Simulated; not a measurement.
Phonons of NbC (rock salt) at Γ, L = (0.5, 0.0, 0.0), X = (0.5, 0.5, 0.0).

NbC (rock salt)

```xyz
2
Lattice="0.0000 2.2409 2.2409 2.2409 0.0000 2.2409 2.2409 2.2409 0.0000" Properties=species:S:1:pos:R:3 pbc="T T T"
C      0.0000     0.0000     0.0000
Nb     2.2409     2.2409     2.2409
```

Computed with r2SCAN (plane waves to 500 eV, PAW, scalar-relativistic). Harmonic phonons by density-functional perturbation theory on a 18×18×18 k mesh, in cm⁻¹ and rounded to 5; i marks imaginary ones, q is in fractions of the reciprocal vectors of the cell shown, and the three acoustic modes at Γ are left out. The program warned that its band solver left a few bands short of their tolerance. NbC is run without spin polarisation. NbC was relaxed with its symmetry unable to fall.

| q | wavenumbers (cm⁻¹) |
|---|---|
| Γ | 510 (×3) |
| L = (0.5, 0.0, 0.0) | 80 (×2), 115, 580 (×2), 645 |
| X = (0.5, 0.5, 0.0) | 205 (×2), 235, 540 (×2), 580 |

The structure shows no imaginary mode at these points (lowest 80 cm⁻¹ at L = (0.5, 0.0, 0.0)); other wave vectors were not tested.

Highest mode: 645 cm⁻¹ at L = (0.5, 0.0, 0.0).
